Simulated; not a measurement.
VSiB in space group Cmcm (No. 63; Si on 4c, B on 4c, V on 4c), PBEsol in a plane-wave PAW code, all energies at zero smearing, with the estimated change up to a 700 eV cutoff added, with one set of potentials and settings (totals compare only within such a set). Cell of 6 atoms (2 Si, 2 B, 2 V): -7322.967 eV.

```
element             reference phase  E (eV/atom)
-------  --------------------------  -----------
Si       Fd-3m, 2 atoms in the cell    -621.4938
B        R-3m, 12 atoms in the cell    -152.6704
V        Im-3m, 1 atoms in the cell   -2885.2974
```

Formation energy per atom, worked out: (-7322.967 − 2×(-621.4938) − 2×(-152.6704) − 2×(-2885.2974))/6 = -0.674 eV/atom (-65 kJ per mol of atoms), at 0 K, without zero-point energy or fitted corrections.

The start of the workflow was typed in or built on a structure type; neither database checked (COD, Materials Project) lists it. Its standing as an ambient phase is unchecked. The cell was relaxed with PBEsol under the symmetry of its start; its stability against distortions is not shown here. The workflow began spin-polarised and lost its moments. The references are the lowest solids computed at this level, not always the standard phases.

Potentials: the earlier of the program's two PAW sets. The files were generated under PBE; for other functionals the program regenerates the frozen cores, and for LDA and PBEsol the local potential too.
